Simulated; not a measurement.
LiTaO3:
```cif
data_Li6O18Ta6
_chemical_formula_sum 'Li6 Ta6 O18'
_space_group_name_H-M_alt 'R3c :H'
_space_group_IT_number 161
_space_group_name_Hall 'R 3 -2"c'
_cell_length_a 5.13677
_cell_length_b 5.13677
_cell_length_c 13.80057
_cell_angle_alpha 90.000
_cell_angle_beta 90.000
_cell_angle_gamma 120.000
loop_
_atom_site_label
_atom_site_type_symbol
_atom_site_symmetry_multiplicity
_atom_site_Wyckoff_symbol
_atom_site_fract_x
_atom_site_fract_y
_atom_site_fract_z
_atom_site_occupancy
Li1 Li 6 a 0.00000 0.00000 0.28272 1
Ta1 Ta 6 a 0.00000 0.00000 0.49972 1
O1 O 18 b 0.04711 0.34363 0.06858 1
```
(The calculation used a cell of 10 atoms; values per cell refer to that cell.)

Relaxed at zero pressure with the unnamed program at the r²SCAN level (PAW).

### Question
The volume is lowered by 6 % and shape and atoms relax at that volume. What pressure results, and how do the axes share the change?

### Answer
9.5 GPa; a -2.3 %, b -2.3 %, c -1.5 %; the energy rises by 18 meV/atom.

### Question
The gap sampled on the k-mesh is 4.36 eV before. And after?

### Answer
4.59 eV.

### Question
Give the new structure.

### Answer

Space group R3c, hexagonal axes (No. 161); a = 5.018 Å, b = 5.018 Å, c = 13.594 Å, α = 90.00°, β = 90.00°, γ = 120.00°

```
atom  site  symmetry       x       y       z
----  ----  --------  ------  ------  ------
Li      6a        3.  0.0000  0.0000  0.2147
Ta      6a        3.  0.0000  0.0000  0.0004
O      18b         1  0.0137  0.3700  0.2656
```

The phase is kept; no other phase was compared at this pressure.

The cell was relaxed with r²SCAN under the symmetry of its start; of distortions, only those at the zone centre were tested. No spin polarisation was allowed. Scalar-relativistic: spin–orbit coupling is off unless named, which matters more the heavier the elements.

Potentials: the later of the program's two PAW sets.
